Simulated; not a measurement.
# Notes on Li3Au

```yaml
crystal:
  lattice:
    - [0.00000, 3.17750, 3.17750]
    - [3.17750, 0.00000, 3.17750]
    - [3.17750, 3.17750, 0.00000]
  atoms:
    - { symbol: Li, position: [0.50000, 0.50000, 0.50000] }
    - { symbol: Au, position: [0.00000, 0.00000, 0.00000] }
    - { symbol: Li, position: [0.25000, 0.25000, 0.25000] }
    - { symbol: Li, position: [0.75000, 0.75000, 0.75000] }
```

Method: r2SCAN, no spin polarisation; PAW, plane waves to 500 eV, 9×9×9 Γ-centred mesh, fermi-dirac occupations (width 0.1 eV), atoms fixed.

- Contacts: Au–Li at 2.75 Å: least valence density 0.09 e/Å³ and ELF 0.05 there. Li–Li at 2.75 Å: least valence density 0.05 e/Å³ and ELF 0.20 there. Both are smooth PAW fields, read partly inside the augmentation spheres.
- Stress: The pressure is -1.5 GPa (compression positive), so with the atoms held at these fractions the cell would first shrink.
- Formation energy: -0.39 eV an atom against the elements' usual phases (free molecules for gases, crystals otherwise, with no correction for O₂ or N₂), so it is bound against them; other compounds may still compete. Relaxing would lower it.
- Charges: Bader charges in e: Li +0.85, Au -2.56. In the mean Li gives up most and Au takes most.
- Electronic structure: It is a metal, with about 1.2 states/eV a cell as the mean within 0.25 eV of the Fermi level.

Origin: a known structure type with other elements, at an estimated volume, so it need not be a known compound.

Cost: the run behind this (4 atoms in its input) took 23 s (wall time) on one thread (processor not recorded). The program was a development build.
